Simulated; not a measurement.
**NaFeO2-type CsCmTe2**

The computed numbers are results of PBE+U (U_eff = 4 eV on Cm 5f), scalar-relativistic (collinear spin) in a plane-wave PAW code at 420 eV, 6×6×6 k-mesh, Gaussian smearing of 0.05 eV; PAW files: the program's generated set soft_2.

```yaml
crystal:
  lattice:
    - [2.32535, 1.34254, 8.93572]
    - [-2.32535, 1.34254, 8.93572]
    - [0.00000, -2.68508, 8.93572]
  atoms:
    - { symbol: Cs, position: [0.50000, 0.50000, 0.50000] }
    - { symbol: Cm, position: [0.00000, 0.00000, 0.00000] }
    - { symbol: Te, position: [0.26908, 0.26908, 0.26908] }
    - { symbol: Te, position: [0.73092, 0.73092, 0.73092] }
```

The structure was built from a prototype; whether the compound forms in it isn't claimed.

Magnetic state: ferromagnetic, site spin moments Cm 6.92; Te -0.05 μB.

Cell and atoms are those of this level's equilibrium.

Path: Γ–T–H2 | H0–L–Γ–S0 | S2–F–Γ, with Γ = (0.000, 0.000, 0.000), T = (0.500, 0.500, 0.500), H2 = (0.818, 0.182, 0.500), H0 = (0.500, -0.182, 0.182), L = (0.500, 0.000, 0.000), S0 = (0.341, -0.341, 0.000), S2 = (0.659, 0.000, 0.341), F = (0.500, 0.000, 0.500) in reciprocal vectors of the calculation's cell.

Bands as a text map, energy in eV from the Fermi level (dashes), each leg drawn with the same width, + spin up, o spin down, # both:
```
  3.71 |oooo +oo+#+#+++++#+ ##+++##++o#o#ooo++#++++#######+#+#o
  3.43 |+++###++o#####ooo###  oooo####o+o#o####oo##o    +#o ##+
  3.14 |++  +   +# +  oooo#ooo      #++++o++##ooooo#++    o#o++
  2.86 |     oooo +  o     +oo+++ o  o   +##o       oo+++##+#  
  2.57 |   oo   ##+#####o###++ooo#+#+oo ooo#+#####++++#o#+ o+o 
  2.29 |ooooo###o#oooo##############ooooo#ooo#########oo#o#oooo
  2.00 |ooo##oooooooo#oooooooooooooo##oooo###ooooooooo##ooo#ooo
  1.71 |oo#ooooo#oo##o#####oooooo  oo##o#+#o#####oo        o##o
  1.43 |++++++++++++++     + oooooo  +++++++     ++oo     o +++
  1.14 |                    +      ++              + ooooo +   
  0.86 |                     ++++++                 ++   ++    
  0.57 |                                              +++      
  0.29 |                                                       
  0.00 |-------------------------------------------------------
 -0.29 |                                                       
 -0.57 |++++++++                     ++++                    ++
 -0.86 |###ooooo++                  +####++                 +##
 -1.14 |oo ++   o##+              +#o#oooo##              +#ooo
 -1.43 |  oo ++++##o#         #####  o   #o #+      +######o+  
 -1.71 |    ooooo ##o##########+#o  #      # o########      o  
 -2.00 |ooooooooooo#################oooooo############ooo###ooo
 -2.29 |++++++++#+++#o    #++    +####+++####o     ######## ##+
 -2.57 |         #o  +####ooooooooo#+     +############+####+  
 -2.86 |          +#######+++++++++           +##+             
 -3.14 |     oooo##oo ooo          oo     o#   oo         ##   
 -3.43 |ooo##++++  ++#+++##ooo   o#++#ooo#+ ###++#oo     o  #oo
 -3.71 |+++                +++###+    +++         ++#oooo+   ++
 -4.00 |                                             ++++      
        Γ      T      HH       L       Γ       SS      F      Γ
```

Q: By these bands, is it a metal or an insulator, and if it has a gap, where are the band edges on this path?

A: An insulator with a gap of 1.03 eV on the path, the valence band topping at Γ and the conduction band bottoming at F; the smallest direct gap is 1.81 eV.

Formal charges Cs⁺, Cm³⁺, Te²⁻ leave Cm³⁺ with an open 5f⁷ shell. A part-filled shell gives a gap only if something splits it: here on each such atom exchange fills one spin channel and leaves the other empty, so the half-filled shell acts almost as a closed one, and the gap is 1.03 eV.

Within 0.6 eV of the edges the projected states are 90 % Te 5p at the top of the valence band and 80 % Cm 6d at the bottom of the conduction band. The lowest excitation takes an electron from Te back to Cm, as in polar semiconductors.

Scalar-relativistic only: spin–orbit splittings of the heavy atoms' levels are missing. The run wasn't fully tested for a lower electronic state. Site moments are of spin, integrated over atomic spheres.

Cost: the run behind this (4 atoms in its input, 3 SCF iterations) took 2.6 min of wall time on 2 threads (processor not recorded). Command: `dft run input.yaml --threads 2 --pin off --max-ram 2662MiB --backend cpu --events-out ev --progress --plain --runs-dir out`. The program was a development build.
